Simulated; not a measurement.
Input:

Input:
```yaml
crystal:
  lattice:
    - [8.3349612847, 0.0, 0.0]
    - [0.0, 3.5887568957, 0.0]
    - [0.0, 0.0, 5.8530723468]
  atoms:
    - { symbol: Ge, position: [0.5164614226, 0.25, 0.7551572941] }
    - { symbol: Ge, position: [0.0164614226, 0.25, 0.7448427059] }
    - { symbol: Ge, position: [0.4835385774, 0.75, 0.2448427059] }
    - { symbol: Ge, position: [0.9835385774, 0.75, 0.2551572941] }
    - { symbol: S, position: [0.8310873246, 0.25, 0.0811643171] }
    - { symbol: S, position: [0.3310873246, 0.25, 0.4188356829] }
    - { symbol: S, position: [0.1689126754, 0.75, 0.9188356829] }
    - { symbol: S, position: [0.6689126754, 0.75, 0.5811643171] }
kpoints:
  mp_grid: { grid: [4, 8, 5] }
hamiltonian:
  xc: r2scan
  pseudopotentials: { kind: paw }
scf:
  occupations: { method: fixed }
checkpoint: { read: static.run }
output: { write_density: true, elf: true, volumetric_format: npy }
basis: { fft_grid_basis: typed }
```

Output (shortened):

```
Pseudopotential: Ge, paw, valence charge 14
Pseudopotential: S, paw, valence charge 6
Functional definition: r2SCAN
Crystal: 8 atoms, lattice volume = 175.078 Å³
Basis set: ecut = 500 eV, 4455 PW (Γ), exchange–correlation on 256×108×180 points (64 copies of the dense FFT grid, shifted against one another)
Bands: 48, of which v1, the nominal top of the filled ones, is band 40 counted from 1 (39 counted from 0)
Symmetry: 8 space group operations
Space group: Pnma (ITA 62), of the structure as read, at distance tolerance 5.6e-5 Å
k-points: 45 of 160
Stability of the state it starts from, as read at its close in the unpolarized treatment …
iter 1 solved again at ethr=4.50e-8 eV; its pass at ethr=3.10e-3 eV (dr2=3.60e-5 eV) is discarded
SCF iter   1: F=—  HF=-20836.645374 eV  |F-HF|=—  |Δ(HF+E_count)|=         —  Δρ=1.48e-7  dr2=6.08e-11  dr2_τ=3.68e-12  ethr=4.50e-8  ⟨swp⟩=4.0  Hψ=13275  notcnv=0  defer=264
preconditioner: auto → Resta (q_TF=auto, 2.394 Å⁻¹)
SCF iter   2: F=-20836.645374 eV  HF=-20836.645374 eV  |F-HF|=2.18e-11  |Δ(HF+E_count)|=   3.81e-9  Δρ=9.00e-8  dr2=1.88e-11  dr2_τ=2.97e-12  ethr=1.00e-12  ⟨swp⟩=10.0  Hψ=8594  notcnv=0
SCF 1 converged in 2 iterations: F = -20836.645374 eV  dr2 = 1.88e-11
SCF converged after 2 iterations
Free energy (F): -20836.645374 eV
Harris-Foulkes:  -20836.645374 eV  (|F-HF|=2.18e-11)
Internal energy: -20836.645374 eV  (E = F + TS)
E sigma→0 (E₀):  -20836.645374 eV
Fermi energy:    7.047120 eV
--- Per-component energies (eV) ---
  E_band       = -710.002961
  E_kinetic    = 860.900332
  E_local      = -10696.123967  (includes V_loc(G=0)·N_el)
  E_nonlocal   = 1776.184636
  E_hartree    = 4623.404127
  E_xc         = -640.383982
  E_vxc        = -645.387047  (∫ρ·V_xc dr)
  E_paw        = -10554.518957  (= ΣΔE_a)
  E_vpaw       = -1285.514740  (= ΣTr[D̂ρ^β])
  E_aug_tail   = 0.000065  (compensation charges beyond the density's cutoff)
  E_vtau       = 33.129397  (kinetic-family band-sum trace: ∫τ·v_τ [+ j·A + Jᵃ·Aᵃ] dr)
  E_ewald      = -6201.325498
  E_core_change = -4.782130  (= ΣΔE_core)
  E_smearing   =  0.000000  (= −TS)
  E_closure    = 0.000000  (closes the sum)
  Σ components = -20836.645374   (vs F -20836.645374, Δ=0.00e0)
  [band-id]    e_kinetic+e_local+e_nonlocal+2·e_hartree+e_vxc+e_vpaw+e_augmentation_tail+e_vtau = -710.003070   (vs E_band -710.002961, Δ=-1.09e-4)
--- Band table (eV; the first three rows and the last of 45) ---
  k-point 0: bands = ["-18.4833", "-18.4809", "-18.4678", "-18.4661", "-18.4556", "-18.4545", "-18.4530", "-18.4523", "-18.4247", "-18.4243", "-18.4234", "-18.4216", "-18.4171", "-18.4143", "-18.3966", "-18.3965", "-18.3914", "-18.3902", "-18.3878", …
  k-point 1: bands = ["-18.4823", "-18.4801", "-18.4683", "-18.4667", "-18.4553", "-18.4542", "-18.4531", "-18.4523", "-18.4229", "-18.4221", "-18.4218", "-18.4210", "-18.4172", "-18.4145", "-18.3993", "-18.3992", "-18.3917", "-18.3908", "-18.3882", …
  k-point 2: bands = ["-18.4800", "-18.4790", "-18.4689", "-18.4682", "-18.4545", "-18.4536", "-18.4535", "-18.4527", "-18.4213", "-18.4202", "-18.4171", "-18.4156", "-18.4153", "-18.4151", "-18.4065", "-18.4063", "-18.3919", "-18.3916", "-18.3888", …
  k-point 44: bands = ["-18.4657", "-18.4657", "-18.4657", "-18.4657", "-18.4564", "-18.4564", "-18.4564", "-18.4564", "-18.4329", "-18.4329", "-18.4329", "-18.4329", "-18.4076", "-18.4076", "-18.4076", "-18.4076", "-18.3806", "-18.3806", "-18.3806", …
```

Cost: very roughly 40 core-seconds on shared cores.

The cell was relaxed with r²SCAN under the symmetry of its start. The volume moved by 57 % from the start of the relaxation. Spin–orbit coupling is left out wherever it is not named.

Potentials: the later of the program's two PAW sets.

The program is a plane-wave DFT code.
